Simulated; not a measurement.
**GdZnIn: what a change of kpoints.mp_grid.shift does**

All numbers are calculated (PBE, collinear spin, no spin-orbit coupling; PAW set soft_2, 420 eV, k-mesh 4×4×4), not measured. These are the settings of the reference run.

Cell:

```
cell
1.0
     5.0058    0.0000   -5.3940
     5.9676    0.0000    5.6318
    -5.4867   -6.9860   -0.1189
Gd In Zn
6 6 6
Direct
  0.7543 0.4684 0.0000
  0.0876 0.8017 0.6667
  0.4210 0.1350 0.3333
  0.2457 0.5316 0.0000
  0.5790 0.8650 0.6667
  0.9124 0.1983 0.3333
  0.0455 0.1727 0.0000
  0.3788 0.5060 0.6667
  0.7122 0.8393 0.3333
  0.9545 0.8273 0.0000
  0.2878 0.1607 0.6667
  0.6212 0.4940 0.3333
  0.5348 0.8463 0.0000
  0.8681 0.1796 0.6667
  0.2015 0.5130 0.3333
  0.4652 0.1537 0.0000
  0.7985 0.4870 0.6667
  0.1319 0.8204 0.3333
```

The reference run of this cell is solved again as a single point with these keys changed:

| key | reference run | changed run |
| --- | --- | --- |
| kpoints.mp_grid.shift | not typed | [0.5, 0.5, 0.5] |

Problem. How far do the results move?

Solution. 

```
                                    quantity  reference run  changed run
energy, changed less reference (meV an atom)              0          0.0
                              pressure (GPa)            0.0          0.0
                        largest force (eV/Å)           0.01         0.02
                        gap on the mesh (eV)           0.00         0.00
                     moment of the cell (μB)          44.65        44.48
```

The energy moves by 0.0 meV an atom (0.00 eV for the cell); most telling is the moment of the cell, from 44.65 to 44.48. It took 19 iterations.

Caveats: the reference run: Gd without a U keeps its half-filled shell, but its 4f levels lie too near the Fermi level; the reference run: open f or d shells may hold a state above the lowest; a single point, atoms not relaxed again.

Of two timed runs behind this (inputs of 18 atoms), the shorter needed 1.9 min of wall time and the longer 2.6 min, on 8 threads of Arm Neoverse V1. Among them: PBE single point, 1.9 min. Launch command: `dft run input.yaml --threads 8 --pin off --max-ram 14336MiB --backend cpu --events-out ev --progress --plain --runs-dir out`. The hosts were shared, so the times are rough. The program was a development build.
